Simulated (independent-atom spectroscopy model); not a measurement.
# X-ray reflectivity of La₂O₃ / Si

Calculated: specular X-ray reflectivity by Parratt recursion with Névot-Croce roughness and Henke factors; no beam divergence or background; θ is the grazing angle of incidence, not 2θ. Photon energy 8047.8 eV; layers from the top.

```csv
layer,density (g/cm³),thickness (nm),roughness of its top (nm)
La₂O₃,6.09,5.89,0.54
Si,2.33,substrate,0.54
```

(θ (°), log₁₀ R): (0.100, -0.04), (0.150, -0.07), (0.200, -0.12), (0.250, -0.38), (0.300, -0.59), (0.350, -0.78), (0.400, -0.97), (0.450, -1.18), (0.500, -1.40), (0.550, -1.65), (0.600, -1.92), (0.650, -2.22), (0.700, -2.58), (0.750, -2.99), (0.800, -3.40), (0.850, -3.57), (0.900, -3.45), (0.950, -3.31), (1.000, -3.24), (1.050, -3.22), (1.100, -3.25), (1.150, -3.31), (1.200, -3.41), (1.250, -3.55), (1.300, -3.72), (1.350, -3.94), (1.400, -4.21), (1.450, -4.54), (1.500, -4.91), (1.550, -5.14), (1.600, -5.06), (1.650, -4.89), (1.700, -4.77), (1.750, -4.70), (1.800, -4.69), (1.850, -4.72), (1.900, -4.78), (1.950, -4.89), (2.000, -5.03), (2.050, -5.20), (2.100, -5.43), (2.150, -5.71), (2.200, -6.05), (2.250, -6.41), (2.300, -6.57), (2.350, -6.44), (2.400, -6.28), (2.450, -6.17), (2.500, -6.12), (2.550, -6.12)

The reflectivity stays below one half from 0.25° on. Away from its ends the grid shows 3 minima deeper than 0.02 in log₁₀ R, and log₁₀ R is -6.1 at 2.55°.
